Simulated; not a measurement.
According to plane-wave PAW r²SCAN, Zr in the hexagonal phase (P6/mmm; Zr on 1a, Zr on 2d) relaxes to a = 5.038 Å, c = 3.159 Å.

Electronic character: metallic (no gap). Gap from r²SCAN with spin–orbit coupling: none (metallic).

The bulk modulus is 97.1 GPa.

This is a known high-pressure phase of the composition, computed here at zero pressure and temperature. The cell was relaxed with r²SCAN under the symmetry of its start; whether a distortion lowers the energy is not shown. The run is not spin-polarised. Axis ratios of metals converge slowly with the k-mesh, so a and c are less sure than the volume. Spin–orbit coupling is left out wherever it is not named.

Potentials: the earlier of the program's two PAW sets. The files were generated under PBE; for other functionals the program regenerates the frozen cores, and for LDA and PBEsol the local potential too.
